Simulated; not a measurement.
**Layered crystals: stiff sheets, soft stacks**

Screening note. In a layered crystal C₃₃ measures how stiffly the sheets hold together, C₄₄ how easily they slide, and C₁₁/C₃₃ how unlike sound travels along and across them.

The reference row is MoS2. Hexagonal and trigonal crystals, c along the stacking.

Data:

Methods, by column: C₁₁, C₃₃, C₄₄: PBE with a dispersion term, elastic tensor; density: PBE, relaxed cell. The D3 dispersion term is added in values of the rows graphite, Sb, GaS, MoS2, SnO2 (CdI2 type).

The figures follow from the printed values by these rules: anisotropy = C₁₁/C₃₃; longitudinal speed in the plane = √(C₁₁/ρ); longitudinal speed along c = √(C₃₃/ρ); transverse speed along c = √(C₄₄/ρ).

| crystal | C₁₁ (GPa) | C₃₃ (GPa) | C₄₄ (GPa) | density (g/cm³) | C₁₁/C₃₃ | in-plane speed (km/s) | cross-plane speed (km/s) | shear speed along c (km/s) |
|---|---|---|---|---|---|---|---|---|
| graphite | 1040 | 30.4 | 3.46 | 2.24 | 34 | 21.5 | 3.7 | 1.24 |
| Sb (R-3m) | 94.5 | 50.6 | 41.4 | 6.79 | 1.9 | 3.7 | 2.7 | 2.47 |
| GaS (P6₃/mmc) | 111 | 38.8 | 9.61 | 3.92 | 2.9 | 5.3 | 3.1 | 1.57 |
| MoS2 (P6₃/mmc), reference | 231 | 62.5 | 20.7 | 5.12 | 3.7 | 6.7 | 3.5 | 2.01 |
| SnO2 (CdI2 type) | 284 | 31.4 | 6.92 | 6.08 | 9.0 | 6.8 | 2.3 | 1.07 |

Model phases, started by placing the elements on a structure type or from a typed cell, with no claim that they are known: SnO2 (CdI2 type). Runs started from generated or typed cells of the structure named: graphite; Sb. Spin–orbit coupling is left out unless named.

Worked example:

Arithmetic for GaS:

1. anisotropy: 111/38.8 = 2.9
2. in-plane speed: √(111/3.92) = 5.3 km/s
3. cross-plane speed: √(38.8/3.92) = 3.1 km/s
4. shear speed along c: √(9.61/3.92) = 1.57 km/s

Result:

In order of anisotropy, highest first: graphite (34 ± 4.2), SnO2 (CdI2 type) (9.0 ± 1.1), MoS2 (3.7 ± 0.45), GaS (2.9 ± 0.35), Sb (1.9 ± 0.23). The ± follows from allowances picked for this note (C₁₁ 5 %, C₃₃ 5 %, 10 % for the model), carried to first order and added in quadrature; ≈ joins neighbours closer than their two ± added in quadrature.

The trade-off between high C₁₁ and low C₄₄ leaves these rows undominated: graphite (1040, 3.46). The reference is off the front.

Caveats:

C₃₃ and C₄₄ depend strongly on the dispersion correction. Where several phases of a formula are at hand, those over 0.1 eV/atom above the lowest were not drawn (by r²SCAN where it compared them, else by the largest value; a layered or molecular lowest phase counts only with a dispersion term); other phases could lie lower still. Rows were sampled with a lean to familiar crystals, related or not, whatever their agreement with measurement; tables with many equal figures were not kept. Limits of the draw: C₄₄ over 0.3 GPa; no unfamiliar magnets, and cubic perovskites only if shown or known to be stable. As a rule kept out of such tables: 4f compounds, open-shell compounds run without a Hubbard term, cells found unstable in the tests at hand, cells close to a higher symmetry, and runs set to a pressure or over 12 % in volume from the crystal's fullest run.
